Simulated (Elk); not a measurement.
Band structure of PmSe

```
Pm Se
1.0
     0.00000    2.96054    2.96054
     2.96054    0.00000    2.96054
     2.96054    2.96054    0.00000
Pm Se
1 1
Direct
  0.00000 0.00000 0.00000
  0.50000 0.50000 0.50000
```

Atoms are numbered in the order listed.

Conventional cell: a = 5.921 Å, b = 5.921 Å, c = 5.921 Å, α = 90.00°, β = 90.00°, γ = 90.00°. Pm (atom 1) is surrounded by 6 Se at 2.96 Å. Se (atom 2) has 6 Pm at 2.96 Å as nearest neighbours.

The cell is the one relaxed in the Materials Project (mp-1232234), not relaxed further here; entries there can be hypothetical.

Where the f shell is localised, expect the real compound to differ from this run without U.

Runs of this kind can end on a higher state of the open shell or of the magnetic order, so this needn't be the ground state of the method.

Spin–orbit coupling is left out, though it moves levels of the heavy atoms by tenths of an eV or more.

Level of theory: Elk 11.2.3 with local patches, DFT, PBE, all-electron APW+lo, Dirac cores, scalar-relativistic bands.

The runs use a Γ-centred 10×10×10 k mesh, Fermi–Dirac smearing of 0.0816 eV, R·Kmax = 8 on the mean sphere radius, lmax = 10, spin-polarised from start moments Pm1 up, ending with a cell moment of 4.83 μB; no run of a second program bears this one out, and levels, gaps and moments can depend on Elk's basis and start.

Points in fractions of the reciprocal vectors of this cell: Γ (0, 0, 0), X (0.5, 0, 0.5), U (0.625, 0.25, 0.625), K (0.375, 0.375, 0.75), L (0.5, 0.5, 0.5), W (0.5, 0.25, 0.75). The path joins them by straight lines in the order Γ–X–U–K–Γ–L–W–X; legs that retrace an earlier one aren't tabulated. Energies are in eV from the Fermi level.

**Question.** Metal or insulator at this level of theory?

**Answer.** No gap opens: metallic or semimetallic.

**Question.** Tabulate bands 10 to 16 of the spin-down channel, counted from the lowest band of the run, along the path.

**Answer.** 
```csv
k (1/Å),point,band 10,band 11,band 12,band 13,band 14,band 15,band 16
0.00,Γ,-13.96,-2.38,-2.37,-2.37,1.35,1.35,1.35
0.15,,-13.87,-2.82,-2.43,-2.43,1.15,1.54,1.54
0.30,,-13.66,-3.62,-2.55,-2.55,0.73,2.01,2.02
0.45,,-13.46,-4.20,-2.67,-2.66,0.27,2.37,2.42
0.61,,-13.40,-4.36,-2.73,-2.73,-0.13,2.42,2.53
0.76,,-13.47,-4.14,-2.74,-2.74,-0.44,2.44,2.59
0.91,,-13.58,-3.77,-2.74,-2.73,-0.63,2.45,2.63
1.06,X,-13.64,-3.58,-2.73,-2.73,-0.70,2.45,2.65
1.19,,-13.59,-3.58,-2.95,-2.81,-0.49,2.46,2.64
1.31,,-13.46,-3.57,-3.43,-3.03,0.02,2.46,2.60
1.44,U,-13.28,-3.96,-3.54,-3.30,0.70,2.43,2.54
1.57,,-13.22,-4.12,-3.53,-3.39,1.05,2.36,2.50
1.70,,-13.18,-4.24,-3.50,-3.46,1.56,2.07,2.46
1.83,,-13.18,-4.24,-3.50,-3.46,1.55,2.09,2.45
1.96,,-13.22,-4.12,-3.53,-3.39,1.04,2.39,2.48
2.09,K,-13.28,-3.96,-3.54,-3.30,0.70,2.41,2.55
2.23,,-13.10,-4.46,-3.57,-3.48,1.57,2.27,2.52
2.37,,-12.99,-4.75,-3.73,-3.38,2.02,2.30,2.50
2.51,,-13.01,-4.77,-3.73,-3.22,1.72,2.36,2.53
2.65,,-13.16,-4.50,-3.58,-3.01,1.44,2.08,2.49
2.79,,-13.40,-3.99,-3.29,-2.78,1.26,1.79,2.31
2.93,,-13.67,-3.33,-2.90,-2.57,1.21,1.55,1.89
3.07,,-13.88,-2.68,-2.53,-2.43,1.29,1.40,1.51
3.21,Γ,-13.96,-2.38,-2.37,-2.37,1.35,1.35,1.35
3.36,,-13.87,-2.69,-2.52,-2.52,1.30,1.45,1.46
3.52,,-13.61,-3.39,-2.86,-2.86,1.26,1.74,1.76
3.67,,-13.29,-4.14,-3.25,-3.25,1.34,2.13,2.16
3.82,,-12.98,-4.78,-3.58,-3.57,1.57,2.48,2.51
3.98,,-12.75,-5.20,-3.79,-3.78,1.86,2.56,2.62
4.13,L,-12.67,-5.35,-3.86,-3.86,1.99,2.58,2.65
4.26,,-12.71,-5.27,-3.83,-3.82,1.98,2.56,2.65
4.38,,-12.82,-5.05,-3.75,-3.74,1.95,2.50,2.55
4.51,,-12.97,-4.74,-3.64,-3.63,1.89,2.26,2.48
4.63,,-13.11,-4.40,-3.53,-3.53,1.81,1.99,2.46
4.76,,-13.22,-4.13,-3.45,-3.45,1.76,1.80,2.45
4.88,W,-13.26,-4.03,-3.43,-3.43,1.73,1.74,2.46
5.01,,-13.32,-3.86,-3.52,-3.28,0.93,2.33,2.46
5.15,,-13.45,-3.56,-3.44,-3.07,0.14,2.46,2.57
5.28,,-13.58,-3.58,-2.95,-2.84,-0.45,2.45,2.64
5.41,X,-13.64,-3.58,-2.73,-2.73,-0.70,2.45,2.65
```

Time and hardware: the Elk run behind this (2 atoms in its input) took 4.5 min (wall time) on one thread (processor not recorded).
